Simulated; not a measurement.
Input, command and steps of a relaxation.

```yaml
crystal:
  lattice:
    - [3.8840129109, 0.0, 0.0]
    - [-1.9420064554, 3.3636538495, 0.0]
    - [0.0, 0.0, 6.76957965]
  atoms:
    - { symbol: Hf, position: [0.0, 0.0, 0.98176568] }
    - { symbol: Te, position: [0.66666667, 0.33333333, 0.250715] }
    - { symbol: Se, position: [0.33333333, 0.66666667, 0.76751931] }
basis:
  ecutwfc: 420
kpoints:
  mp_grid: { grid: [12, 12, 6] }
hamiltonian:
  xc: pbe
  dispersion: d3bj
scf:
  occupations: { method: gaussian, width: 0.1 }
output:
  forces: true
  stress: true
  eigenvalues: true
relax:
  adjacent_minimum: "off"
  f_tol: 0.02
  max_steps: 70
  cell: { stress_tol: 0.1 }
```

```bash
dft run input.yaml --threads 2 --pin off --max-ram 5120MiB --backend cpu --events-out ev --progress --plain --runs-dir out
```

Computed with an electronic-structure code, DFT PBE+D3(BJ), scalar-relativistic, plane waves, PAW.

Of 6 frames 6 are shown, positions in Å and forces in eV/Å; the SCF threshold varies from step to step. Steps run on the plane waves of an earlier cell, with a Pulay correction in the pressure. The basis is chosen afresh for the last frame, the zero of the energies, and can be on the way; energy and pressure step there, also at an unchanged geometry.

```xyz
3
Lattice="3.8840 0.0000 0.0000 -1.9420 3.3637 0.0000 0.0000 0.0000 6.7696" Properties=species:S:1:pos:R:3:forces:R:3 pbc="T T T" step=1 free_energy_over_end_meV_per_atom=23.50 pressure_GPa=-1.05
Hf    0.0000    0.0000    6.6461    0.0000    0.0000   -0.0680
Te    1.9420    1.1212    1.6972    0.0000    0.0000    0.2930
Se    0.0000    2.2424    5.1958    0.0000    0.0000   -0.2250
3
Lattice="3.7448 0.0000 0.0000 -1.8724 3.2431 0.0000 0.0000 0.0000 6.5709" Properties=species:S:1:pos:R:3:forces:R:3 pbc="T T T" step=2 free_energy_over_end_meV_per_atom=14.09 pressure_GPa=-1.84
Hf    0.0000    0.0000    6.4481    0.0000    0.0000    0.0510
Te    1.8724    1.0810    1.8360    0.0000    0.0000   -0.5680
Se    0.0000    2.1621    4.8577    0.0000    0.0000    0.5170
3
Lattice="3.7850 0.0000 0.0000 -1.8925 3.2779 0.0000 0.0000 0.0000 6.5272" Properties=species:S:1:pos:R:3:forces:R:3 pbc="T T T" step=3 free_energy_over_end_meV_per_atom=1.59 pressure_GPa=-0.35
Hf    0.0000    0.0000    6.4013    0.0000    0.0000    0.1000
Te    1.8925    1.0926    1.7683    0.0000    0.0000   -0.0830
Se    0.0000    2.1853    4.8848    0.0000    0.0000   -0.0160
3
Lattice="3.7932 0.0000 0.0000 -1.8966 3.2850 0.0000 0.0000 0.0000 6.3970" Properties=species:S:1:pos:R:3:forces:R:3 pbc="T T T" step=4 free_energy_over_end_meV_per_atom=-0.34 pressure_GPa=0.05
Hf    0.0000    0.0000    6.2737    0.0000    0.0000    0.0660
Te    1.8966    1.0950    1.7542    0.0000    0.0000   -0.0290
Se    0.0000    2.1900    4.7661    0.0000    0.0000   -0.0370
3
Lattice="3.7972 0.0000 0.0000 -1.8986 3.2885 0.0000 0.0000 0.0000 6.3789" Properties=species:S:1:pos:R:3:forces:R:3 pbc="T T T" step=5 free_energy_over_end_meV_per_atom=-0.42 pressure_GPa=0.02
Hf    0.0000    0.0000    6.2579    0.0000    0.0000    0.0190
Te    1.8986    1.0962    1.7508    0.0000    0.0000   -0.0080
Se    0.0000    2.1923    4.7492    0.0000    0.0000   -0.0110
3
Lattice="3.7972 0.0000 0.0000 -1.8986 3.2885 0.0000 0.0000 0.0000 6.3789" Properties=species:S:1:pos:R:3:forces:R:3 pbc="T T T" step=6 free_energy_over_end_meV_per_atom=0.00 pressure_GPa=0.02
Hf    0.0000    0.0000    6.2579    0.0000    0.0000    0.0190
Te    1.8986    1.0962    1.7508    0.0000    0.0000   -0.0070
Se    0.0000    2.1923    4.7492    0.0000    0.0000   -0.0120
```

It took 81 s on 2 threads of Arm Neoverse V2, on a shared host, peak memory 0.56 GiB.

Spin–orbit coupling is left out, which can shift energies with elements as heavy as these.